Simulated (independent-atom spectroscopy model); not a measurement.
# Na₁₀SrSn₁₂: microprobe k-ratios

Material: Na₁₀SrSn₁₂, density 4.055 g/cm³ (from a DFT-relaxed cell). Simulated microprobe data: single-scattering Monte Carlo (8000 tracks, Dirac elastic cross sections, Joy-Luo stopping), k-ratios against notional pure-element standards, absorption on the way out, no fluorescence or Coster-Kronig feeding. H to Be give no line.

Beam 25 keV at normal incidence, take-off angle 52.5°.

```
 line  mass share (%)  k-ratio  k / mass fraction  escaping fraction  mean depth (nm)
Na Kα            13.2   0.0323               0.24               0.14             1100
Sr Lα             5.0   0.0322               0.64               0.42             1000
Sn Lα            81.8    0.782               0.96               0.81              970
```

Run: 1.2 s of CPU time on 1 thread of Intel(R) Xeon(R) Processor @ 2.60GHz (shared host), peak memory 0.87 GiB. The time includes the standards where they had not yet been cached.
